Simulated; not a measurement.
CoPt (L1₀ or tetragonal B2) was relaxed and computed twice (plane waves, PAW), once with PBEsol and once with r²SCAN.

```tsv
	run 1	run 2
cell	a = 2.676 Å, b = 2.676 Å, c = 3.730 Å, α = 90.00°, β = 90.00°, γ = 90.00°	a = b = 2.6583 Å, c = 3.6630 Å, α = β = γ = 90.00°
ΔH_f (eV/atom)	-0.14	-0.07
B₀ by P(V) fit (GPa)	228	251
spin order, net moment (μB/atom)	ferromagnetic; net 1.22	ferromagnetic; net 1.10
```

Which run used which functional?

Run 1 is r²SCAN, run 2 is PBEsol.

Spin orders computed, not proven ground states: CoPt, L1₀ or tetragonal B2 with r²SCAN ferromagnetic; CoPt, L1₀ or tetragonal B2 with PBEsol ferromagnetic. All cells were relaxed under the symmetry of their starts (and spin orders); stability against distortions was not tested throughout. Scalar-relativistic: spin–orbit coupling is off unless named, which matters more the heavier the elements.

Potentials: the earlier of the program's two PAW sets. The files were generated under PBE; for other functionals the program regenerates the frozen cores, and for LDA and PBEsol the local potential too.

The program is a plane-wave DFT code.

Formation energies count from solids of the elements computed at the same level, not from gases. With r²SCAN these are fcc Pt and ferromagnetic fcc Co, not cobalt's hcp ground state.
